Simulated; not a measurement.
GaN (rock salt, Fm-3m), DFT-PBEsol with PAW potentials. The conduction-band minimum lies at X, with 3 equivalent valleys. Second derivatives d²E/dk² of the lowest band at one valley (eV·Å²), along Cartesian directions:

```csv
direction,d²E/dk²
[100],16.27
[010],42.45
[001],42.45
[110],29.36
[101],29.36
[011],42.42
```

Task: Find the principal effective masses, the density-of-states mass and the conductivity mass.

Result: Off-diagonal terms follow from H_xy = H[110] − (H_xx + H_yy)/2, and m*/mₑ = 7.620 eV·Å² over each eigenvalue: 0.18, 0.18, 0.47. One valley's DOS mass (m₁m₂m₃)^(1/3) = 0.25, conductivity mass 3/(Σ 1/mᵢ) = 0.23 mₑ.

Task: What effective density of states Nc follows at 300 K for parabolic valleys?

Result: Nc = 2.509e19 × 3 × (0.25)^(3/2) ≈ 9.4e18 cm⁻³.

This is a known high-pressure phase of the composition, computed here at zero pressure and temperature. The PBEsol relaxation kept the symmetry of its start; whether a distortion lowers the energy is not shown. Scalar-relativistic: spin–orbit coupling is off unless named, which matters more the heavier the elements.

Potentials: the earlier of the program's two PAW sets. The files were generated under PBE; for other functionals the program regenerates the frozen cores, and for LDA and PBEsol the local potential too.

Edges and masses are those of Kohn–Sham bands, whose gap is no quasiparticle gap.
